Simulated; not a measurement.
# CdCl2-type ThS2

The computed numbers are results of PBE, scalar-relativistic (no spin polarisation) in a plane-wave PAW code at 420 eV, 4×7×7 k-mesh, Gaussian smearing of 0.05 eV; PAW files: the program's generated set soft_2.

```
CELL_PARAMETERS angstrom
4.24534 2.45105 13.13174
-2.12267 1.22553 6.56587
0.00000 -2.45105 6.56587
ATOMIC_POSITIONS crystal
Th 0.00000 0.00000 0.00000
S 0.13244 0.26487 0.26487
S 0.36756 0.73513 0.73513
Th 0.50000 0.00000 0.00000
S 0.63244 0.26487 0.26487
S 0.86756 0.73513 0.73513
```

This is a trial structure; measured cells of the compound in the Crystallography Open Database are in space group Pnma.

The cell above (space group R-3m at a tolerance of 0.05 Å) comes from a relaxation within its symmetry on a finer mesh. All atoms were then moved at random (spread 0.10 Å) and the cell was relaxed without symmetry at fixed volume.

Q: Is the structure a local minimum under this test?

A: Nothing lower is found: the energy ends within 0.1 meV/atom of the undisturbed cell, though at a tolerance of 0.05 Å the end reads as C2/m, so the landscape is flat or the relaxation stopped short. The test covers only distortions that fit this cell.

 Scalar-relativistic only: spin–orbit splittings of the heavy atoms' levels are missing. The structure is built of weakly bound layers, and this functional has no dispersion term, so their spacing and all that hangs on it (volume, the soft elastic constants, low modes, dielectric constants) are poorly given.

Wall time of the runs with 6 atoms in the input, where recorded: PBE single point, 26 s; PBE fixed-volume relaxation, 6.6 min. They ran on 2 threads of Arm Neoverse N1. Launch command: `dft run input.yaml --threads 2 --pin off --max-ram 3072MiB --backend cpu --events-out ev --progress --plain --runs-dir out`. The times give a sense of scale, and aren't a controlled comparison. The hosts were shared, so the times are rough. The program was a development build.
